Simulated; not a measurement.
Simulated powder pattern, Fe Kα, λ = 1.93735 Å (kinematic, ideal powder, no thermal factors, no anomalous dispersion; the 30 strongest lines at most, above 1 %, up to 2θ = 90°):

```json
[
 {"2θ (°)": "37.52", "I/Imax (%)": "21"},
 {"2θ (°)": "43.60", "I/Imax (%)": "100"},
 {"2θ (°)": "63.37", "I/Imax (%)": "70"},
 {"2θ (°)": "76.03", "I/Imax (%)": "10"},
 {"2θ (°)": "80.07", "I/Imax (%)": "25"}
]
```

The pattern belongs to a structure relaxed with r²SCAN (plane waves, PAW).

Q: Which of these materials gives this?
A. MoPt, rock salt
B. PtS, P4_2/mmc (Pt on 2c, S on 2e)
C. TaAl, rock salt
D. PtSe2, CdI2 type

A: A, MoPt, rock salt

Q: Give the lattice parameters.

A: a = 5.216 Å.

Space group Fm-3m (rock salt). The start of the workflow was typed in or built on a structure type; neither database checked (COD, Materials Project) lists it. Its standing as an ambient phase is unchecked. The cell was relaxed with r²SCAN under the symmetry of its start; whether a distortion lowers the energy is not shown. The run is not spin-polarised. The volume moved by 16 % from the start of the relaxation. Its formation energy is positive at this level, so the cell may be metastable or incomplete. Spin–orbit coupling is left out wherever it is not named.

Potentials: the earlier of the program's two PAW sets.
